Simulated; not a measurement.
Input:

Input:
```yaml
crystal:
  lattice:
    - [0.0, 2.3203300325, 2.3203300325]
    - [2.3203300325, 0.0, 2.3203300325]
    - [2.3203300325, 2.3203300325, 0.0]
  atoms:
    - { symbol: C, position: [0.0, 0.0, 0.0] }
    - { symbol: Hf, position: [0.5, 0.5, 0.5] }
kpoints:
  mp_grid: { grid: [15, 15, 15] }
  band_path:
    path:
      - [[0.0, 0.0, 0.0], [0.5, 0.0, 0.5], [0.625, 0.25, 0.625]]  # Γ-X-U
      - [[0.375, 0.375, 0.75], [0.0, 0.0, 0.0], [0.5, 0.5, 0.5], [0.5, 0.25, 0.75], [0.5, 0.0, 0.5]]  # K-Γ-L-W-X
    npoints: 18
hamiltonian:
  xc: r2scan
  pseudopotentials: { kind: paw }
scf:
  n_extra_bands: 8
  convergence: { dr2_threshold: 0.0000000001 }
  occupations: { method: gaussian, width: 0.05 }
checkpoint: { write: metal.run }
output:
  forces: true
  stress: true
  eigenvalues: true
  cutoff_correction: 700 eV
  dos:
    e_range: [-15.0, 12.0]
    de: 0.05
    nscf_kmesh: { grid: [23, 23, 23] }
    projected: { site_lists: { cell: [C, Hf] } }
```

Output (shortened):

```
Pseudopotential: C, paw, valence charge 4
Pseudopotential: Hf, paw, valence charge 26
Functional definition: r2SCAN
Crystal: 2 atoms, lattice volume = 24.985 Å³
Basis set: ecut = 500 eV, 609 PW (Γ), exchange–correlation on 96×96×96 points (64 copies of the dense FFT grid, shifted against one another)
Bands: 23, of which v1, the nominal top of the filled ones, is band 15 counted from 1 (14 counted from 0)
Symmetry: 48 space group operations
Space group: Fm-3m (ITA 225), of the structure as read, at distance tolerance 2.9e-5 Å
k-points: 120 of 3375
SCF iter   1: F=—  HF=-15986.869869 eV  |F-HF|=—  |Δ(HF+E_count)|=         —  Δρ=9.53e-3  dr2=1.57e-2  dr2_τ=1.39e-1  ethr=1.77e-3  ⟨swp⟩=5.2  Hψ=11138  notcnv=0  defer=74
preconditioner: auto → Kerker (q_TF=auto, 2.813 Å⁻¹)
SCF iter   2: F=—  HF=-15986.900545 eV  |F-HF|=—  |Δ(HF+E_count)|=   3.07e-2  Δρ=6.28e-3  dr2=1.09e-2  dr2_τ=8.51e-4  ethr=5.22e-5  ⟨swp⟩=2.0  Hψ=6221  notcnv=0  defer=259
SCF iter   3: F=—  HF=-15986.899572 eV  |F-HF|=—  |Δ(HF+E_count)|=   9.73e-4  Δρ=4.36e-3  dr2=4.11e-3  dr2_τ=2.04e-4  ethr=3.63e-5  ⟨swp⟩=2.0  Hψ=3356  notcnv=0  defer=259
SCF iter   4: F=—  HF=-15986.900169 eV  |F-HF|=—  |Δ(HF+E_count)|=   5.97e-4  Δρ=7.52e-4  dr2=8.98e-5  dr2_τ=5.62e-6  ethr=1.37e-5  ⟨swp⟩=2.0  Hψ=3039  notcnv=0  defer=259
SCF iter   5: F=—  HF=-15986.900243 eV  |F-HF|=—  |Δ(HF+E_count)|=   7.38e-5  Δρ=3.65e-4  dr2=4.30e-5  dr2_τ=2.57e-6  ethr=2.99e-7  ⟨swp⟩=2.1  Hψ=3879  notcnv=0  defer=259
SCF iter   6: F=—  HF=-15986.900256 eV  |F-HF|=—  |Δ(HF+E_count)|=   1.32e-5  Δρ=1.15e-4  dr2=2.92e-6  dr2_τ=2.41e-7  ethr=1.43e-7  ⟨swp⟩=2.0  Hψ=3425  notcnv=0  defer=259
SCF iter   7: F=—  HF=-15986.900262 eV  |F-HF|=—  |Δ(HF+E_count)|=   6.55e-6  Δρ=2.71e-5  dr2=1.29e-7  dr2_τ=5.38e-9  ethr=9.72e-9  ⟨swp⟩=2.0  Hψ=4168  notcnv=0  defer=259
SCF iter   8: F=—  HF=-15986.900263 eV  |F-HF|=—  |Δ(HF+E_count)|=   2.14e-7  Δρ=3.95e-6  dr2=2.77e-9  dr2_τ=4.63e-10  ethr=4.30e-10  ⟨swp⟩=2.0  Hψ=4301  notcnv=0  defer=259
SCF iter  10: F=-15986.900263 eV  HF=-15986.900263 eV  |F-HF|=2.00e-11  |Δ(HF+E_count)|=  2.62e-10  Δρ=1.61e-7  dr2=3.08e-12  dr2_τ=1.01e-12  ethr=1.00e-12  ⟨swp⟩=8.0  Hψ=12824  notcnv=0
SCF 1 converged in 10 iterations: F = -15986.900263 eV  dr2 = 3.08e-12
NSCF: frozen V_eff on 110 k-points
NSCF: frozen V_eff on 364 k-points
SCF converged after 10 iterations
Free energy (F): -15986.900263 eV
Harris-Foulkes:  -15986.900263 eV  (|F-HF|=2.00e-11)
Internal energy: -15986.899583 eV  (E = F + TS)
E sigma→0 (E₀):  -15986.899923 eV
Entropy (-TS):   -0.000680 eV (-0.340 meV/atom)
Estimated correction to a cutoff of 700 eV: -0.002571 eV
Fermi energy:    20.209821 eV
--- Per-component energies (eV) ---
  E_band       = 98.201068
  E_kinetic    = 512.505559
  E_local      = -4973.641956  (includes V_loc(G=0)·N_el)
  E_nonlocal   = -1221.565048
  E_hartree    = 2354.429302
  E_xc         = -331.928587
  E_vxc        = -359.879868  (∫ρ·V_xc dr)
  E_paw        = -7052.961771  (= ΣΔE_a)
  E_vpaw       = 1414.299947  (= ΣTr[D̂ρ^β])
  E_aug_tail   = 0.000003  (compensation charges beyond the density's cutoff)
  E_vtau       = 17.623811  (kinetic-family band-sum trace: ∫τ·v_τ [+ j·A + Jᵃ·Aᵃ] dr)
  E_ewald      = -5274.033833
  E_core_change = 0.296748  (= ΣΔE_core)
  E_smearing   = -0.000680  (= −TS)
  E_closure    =  0.000000  (closes the sum)
  Σ components = -15986.900263   (vs F -15986.900263, Δ=0.00e0)
  [band-id]    e_kinetic+e_local+e_nonlocal+2·e_hartree+e_vxc+e_vpaw+e_augmentation_tail+e_vtau = 98.201051   (vs E_band 98.201068, Δ=-1.77e-5)
--- Forces (eV/Å), atoms counted from 1 ---
  atom   1  C      0.00000000     0.00000000     0.00000000
  atom   2  Hf     0.00000000     0.00000000     0.00000000
  max |Σ_I F_I| component: 0.0 eV/Å
--- Stress (GPa, compression-positive) ---
       -0.000108       0.000000       0.000000
        0.000000      -0.000108       0.000000
        0.000000       0.000000      -0.000108
  P = ⅓ Tr σ = -0.0001 GPa (-0.001 kbar)
--- Band table (eV; the first three rows and the last of 120) ---
  k-point 0: bands = ["-42.7013", "-10.4837", "-10.4837", "-10.4837", "7.1260", "8.8752", "8.8752", "8.8752", "8.8772", "8.9665", "8.9665", "8.9665", "21.2656", "21.2656", "21.2656", "21.8094", "21.8094", "21.8094", "23.7487", "23.7487", "27.6872", "31.8934", "45.2299"]
  k-point 1: bands = ["-42.6994", "-10.5165", "-10.4867", "-10.4867", "7.2382", "8.8773", "8.8781", "8.8781", "8.8792", "8.9639", "8.9639", "8.9666", "20.4554", "20.6819", "20.6819", "22.0445", "22.0445", "22.3339", "24.3371", "24.3371", "27.9540", "32.2112", "43.8249"]
  k-point 2: bands = ["-42.6940", "-10.6080", "-10.4950", "-10.4950", "7.5605", "8.8827", "8.8864", "8.8864", "8.8895", "8.9569", "8.9569", "8.9669", "19.2601", "19.7680", "19.7680", "22.4343", "22.4343", "22.8068", "25.5680", "25.5680", "28.6363", "33.0810", "41.6769"]
  k-point 119: bands = ["-42.6431", "-10.9280", "-10.9022", "-10.7270", "8.7998", "8.9041", "8.9128", "8.9150", "8.9347", "8.9396", "8.9397", "9.9142", "16.8520", "17.3304", "17.5466", "23.7976", "24.5308", "27.2795", "27.8584", "28.8254", "34.3220", "34.9806", "35.3807"]
```

Cost: around 14 core-seconds (rough) on shared cores.

The r²SCAN relaxation kept the symmetry of its start. No spin polarisation was allowed. Scalar-relativistic: spin–orbit coupling is off unless named, which matters more the heavier the elements.

Potentials: the later of the program's two PAW sets.

The program is a plane-wave DFT code.
